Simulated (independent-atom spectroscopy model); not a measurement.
X-ray reflectivity of ZnO / SiO₂

Calculated: specular X-ray reflectivity by Parratt recursion with Névot-Croce roughness and Henke factors; no beam divergence or background; θ is the grazing angle of incidence, not 2θ. Photon energy 8047.8 eV; layers from the top.

| layer | density (g/cm³) | thickness (nm) | roughness of its top (nm) |
| --- | --- | --- | --- |
| ZnO | 5.51 | 2.63 | 0.42 |
| SiO₂ | 2.2 | substrate | 0.72 |

(θ (°), log₁₀ R): (0.100, -0.01), (0.150, -0.01), (0.200, -0.03), (0.250, -0.65), (0.300, -0.98), (0.350, -1.21), (0.400, -1.40), (0.450, -1.56), (0.500, -1.71), (0.550, -1.85), (0.600, -1.98), (0.650, -2.11), (0.700, -2.23), (0.750, -2.36), (0.800, -2.48), (0.850, -2.60), (0.900, -2.73), (0.950, -2.86), (1.000, -2.99), (1.050, -3.12), (1.100, -3.25), (1.150, -3.39), (1.200, -3.53), (1.250, -3.67), (1.300, -3.81), (1.350, -3.95), (1.400, -4.09), (1.450, -4.22), (1.500, -4.35), (1.550, -4.46), (1.600, -4.56), (1.650, -4.65), (1.700, -4.72), (1.750, -4.78), (1.800, -4.84), (1.850, -4.88), (1.900, -4.93), (1.950, -4.98), (2.000, -5.03), (2.050, -5.08), (2.100, -5.13), (2.150, -5.18), (2.200, -5.24), (2.250, -5.31), (2.300, -5.37), (2.350, -5.44), (2.400, -5.51), (2.450, -5.59), (2.500, -5.66), (2.550, -5.74), (2.600, -5.82), (2.650, -5.90), (2.700, -5.98), (2.750, -6.06), (2.800, -6.14), (2.850, -6.22), (2.900, -6.30), (2.950, -6.38), (3.000, -6.46), (3.050, -6.54)

The reflectivity stays below one half from 0.25° on. Away from its ends the grid shows no minima deeper than 0.02 in log₁₀ R, and log₁₀ R is -6.5 at 3.05°.
